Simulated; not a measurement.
ZnS (zinc blende, F-43m) under volume change, plane-wave PAW HSE06, scaled uniformly.

| V (Å³/atom) | E − E(relaxed) (meV/atom) | P (GPa) | gap on the k-mesh (eV) |
|---|---|---|---|
| 18.164 | 44.7 | 8.66 | 3.73 |
| 18.763 | 18.8 | 5.30 | 3.57 |
| 19.362 | 4.5 | 2.44 | 3.42 |
| 19.961 | 0.0 | 0.00 | 3.28 |
| 20.559 | 4.0 | -2.08 | 3.14 |
| 21.158 | 15.2 | -3.86 | 3.01 |
| 21.757 | 32.5 | -5.38 | 2.88 |

### Question
What does a third-order Birch–Murnaghan fit give for V₀, B₀ and B′?

### Answer
V₀ = 19.96 Å³/atom, B₀ = 75.0 GPa, B′ = 4.3.

### Question
How does the gap respond to pressure near equilibrium?

### Answer
dE_g/d ln V ≈ -4.7 eV, so dE_g/dP = −(dE_g/d ln V)/B₀ ≈ 63 meV/GPa (for the gap sampled on this mesh).

The HSE06 relaxation kept the symmetry of its start.

Potentials: the later of the program's two PAW sets.
